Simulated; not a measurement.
Computed with DFT PBEsol, scalar-relativistic, plane waves, PAW.

Plane waves to 420 eV, a k mesh through Γ of 10×10×10 on the computed 4-atom cell and Gaussian smearing (0.10 eV); no spin polarisation.

```yaml
crystal:
  lattice:
    - [0.00000, 3.28573, 3.28573]
    - [3.28573, 0.00000, 3.28573]
    - [3.28573, 3.28573, 0.00000]
  atoms:
    - { symbol: Si, position: [0.00000, 0.00000, 0.00000] }
    - { symbol: Au, position: [0.25000, 0.25000, 0.25000] }
    - { symbol: Au, position: [0.75685, 0.75685, 0.74315] }
    - { symbol: Au, position: [0.50000, 0.50000, 0.50000] }
```

Is this geometry at equilibrium? Which atom feels the largest force?

It isn't. Atom 3 (Au) feels (0.00, 0.00, -0.15) eV/Å, 0.151 eV/Å in size.

Give all forces and the stress.

| atom | Fx | Fy | Fz |
| --- | --- | --- | --- |
| Si1 | 0.000 | 0.000 | -0.003 |
| Au2 | 0.000 | 0.000 | 0.035 |
| Au3 | 0.000 | 0.000 | -0.151 |
| Au4 | 0.000 | 0.000 | 0.120 |
Stress (GPa, compression positive):
```
-7.25 -0.48  0.00
-0.48 -7.25  0.00
 0.00  0.00 -7.26
```

Spin–orbit coupling is left out, which can shift energies with elements as heavy as these.

The PBEsol single point behind this (4 atoms in its input) took 74 s of wall time on one thread (processor not recorded). The command was `dft run input.yaml --threads 1 --pin off --max-ram 1331MiB --backend cpu --events-out ev --progress --plain --runs-dir out`. The program was a development build.
